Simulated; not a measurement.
One crystal and one scan (scan of one atom of the cell) at two levels, PBE (plane waves to 420 eV, PAW, scalar-relativistic) and PBEsol (plane waves to 420 eV, PAW, scalar-relativistic), each from its own relaxed cell and on its own mesh. The cell shown is that of PBE.

Relaxed CaTiO$_{3}$ (cubic perovskite):

```
CELL_PARAMETERS angstrom
      3.88239     0.00000     0.00000
      0.00000     3.88239     0.00000
      0.00000     0.00000     3.88239
ATOMIC_POSITIONS crystal
  Ca 0.00000 0.00000 0.00000
  Ti 0.50000 0.50000 0.50000
  O  0.00000 0.50000 0.50000
  O  0.50000 0.50000 0.00000
  O  0.50000 0.00000 0.50000
```

In this cell atom 5 (O, nearest neighbour Ti at 1.941 Å; its periodic images, 3.9 Å or more away, move with it) is moved by s along Cartesian z, unit vector (0.000, 0.000, 1.000); all other atoms and the cell stay fixed.

The energy includes the smearing's −TS. CaTiO3 is run without spin polarisation. CaTiO3 was relaxed with its symmetry unable to fall. The PAW data are the program's earlier set. This is a high-temperature form of CaTiO3. Percentages come from the unrounded values.

Results of PBE:

```
Item                                                                                                                      Result
----------------------------------------------------------------  --------------------------------------------------------------
Lattice constant a (Å)                                                                                                     3.882
Force constant k = d²E/ds² at s = 0 (finite differences) (eV/Å²)                                                            2.70
Shape of the curve                                                a single well with its minimum at or next to zero displacement
```

Estimate the PBEsol values.


| quantity | PBEsol | PBE − PBEsol |
|---|---|---|
| Lattice constant a (Å) | 3.841 | +0.041 (+1.1 %) |
| Force constant k = d²E/ds² at s = 0 (finite differences) (eV/Å²) | 2.48 | +0.22 (+9 %) |

PBE gives the higher value for: lattice constant a; force constant k = d²E/ds² at s = 0. Both give the same shape of the curve: a single well with its minimum at or next to zero displacement. Neither level is exact: the differences show how much the result hangs on the functional.

(For displaced atoms, the force is minus the slope of the energy, and its curvature is a force constant, which sets phonon frequencies.)
